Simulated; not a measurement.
AlTi₃S₆ in space group P-31m (No. 162; S on 6k, Ti on 1a, Ti on 2c, Al on 1b) at seven volumes, PBE+D3(BJ) (plane waves, PAW), shape and atoms relaxed at each. One row is withheld.

| V (Å³/atom) | P (GPa) |
|---|---|
| 15.126 | 9.98 |
| 15.624 | 6.11 |
| 16.123 | 2.81 |
| 16.622 | 0.00 |
| 17.120 | -2.37 |
| 17.619 | ? |
| 18.118 | -5.99 |

Question: Fit the shown pressures and predict the withheld one.

Answer: Third-order Birch–Murnaghan: P = (3/2)B₀(x^(7/2) − x^(5/2))[1 + (3/4)(B′ − 4)(x − 1)] with x = (V₀/V)^(2/3). Least squares on the six rows gives V₀ = 16.623 Å³/atom, B₀ = 85.07 GPa, B′ = 4.62. At V = 17.619, x = 0.9619 and P = -4.33 GPa. The run itself gave -4.34 GPa.

The cell is a constructed one: a structure type filled with these elements; neither database checked (COD, Materials Project) lists it. Its standing as an ambient phase is unchecked. The cell was relaxed with PBE+D3(BJ) under the symmetry of its start; whether a distortion lowers the energy is not shown. No spin polarisation was allowed.

Potentials: the later of the program's two PAW sets.
